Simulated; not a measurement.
Relaxed-ion elastic tensor of GaIr₃N (anti-perovskite, space group No. 221) in GPa (Voigt order), plane-wave PAW PBEsol; density 16.55 g/cm³, 13.25 Å³ per atom.

```json
[
 {"": "1", "1": "375", "2": "221", "3": "221", "4": "0.0", "5": "0.0", "6": "0.0"},
 {"": "2", "1": "221", "2": "375", "3": "221", "4": "0.0", "5": "0.0", "6": "0.0"},
 {"": "3", "1": "221", "2": "221", "3": "375", "4": "0.0", "5": "0.0", "6": "0.0"},
 {"": "4", "1": "0.0", "2": "0.0", "3": "0.0", "4": "22.0", "5": "0.0", "6": "0.0"},
 {"": "5", "1": "0.0", "2": "0.0", "3": "0.0", "4": "0.0", "5": "22.0", "6": "0.0"},
 {"": "6", "1": "0.0", "2": "0.0", "3": "0.0", "4": "0.0", "5": "0.0", "6": "22.0"}
]
```

Problem. Is the crystal mechanically stable?

Solution. Yes: the smallest eigenvalue of C is 22.0 GPa.

Problem. Work out the Voigt, Reuss and Hill averages.

Solution. K_V = 273, K_R = 273, K_H = 273; G_V = 43.9, G_R = 30.8, G_H = 37.4 GPa.

Problem. Give Young's modulus, Poisson's ratio, Pugh's ratio and the universal anisotropy index.

Solution. E = 9KG/(3K + G) = 107 GPa; ν = 0.43; K/G = 7.30 (ductile by the Pugh limit of 1.75); A_U = 5G_V/G_R + K_V/K_R − 6 = 2.14.

Problem. Estimate the sound speeds and the Debye temperature.

Solution. v_l = √((K + 4G/3)/ρ) = 4410 m/s, v_t = √(G/ρ) = 1500 m/s, mean 1710 m/s; Θ = (h/k)(3n/4πV)^(1/3) v_m = 215 K.

Problem. Give the Zener ratio and Young's modulus along [100], [110] and [111].

Solution. A = 2C44/(C11 − C12) = 0.29; 1/E = S11 − 2(S11 − S12 − S44/2)Γ with Γ = 0, 1/4, 1/3 gives 211, 77.8, 64.2 GPa.

Problem. Solve the Christoffel equation for the three sound speeds along [100], [110], [111].

Solution. Eigenvalues of C_ijkl n_j n_l equal ρv². In km/s, slowest first: [100] 1.15, 1.15, 4.76; [110] 1.15, 2.15, 4.40; [111] 1.88, 1.88, 4.27.

Space group Pm-3m (anti-perovskite). The start of the workflow was typed in or built on a structure type; neither database checked (COD, Materials Project) lists it. Its standing as an ambient phase is unchecked. The PBEsol relaxation kept the symmetry of its start. At this level the phase is dynamically unstable (imaginary phonons). The workflow began spin-polarised and lost its moments. The volume moved by 17 % from the start of the relaxation. Its formation energy is positive at this level, so the cell may be metastable or incomplete. As this level gives no gap, shear constants depend on the k-mesh and smearing (Fermi–Dirac, 0.1 eV here). Scalar-relativistic: spin–orbit coupling is off unless named, which matters more the heavier the elements.

Potentials: the earlier of the program's two PAW sets. The files were generated under PBE; for other functionals the program regenerates the frozen cores, and for LDA and PBEsol the local potential too.
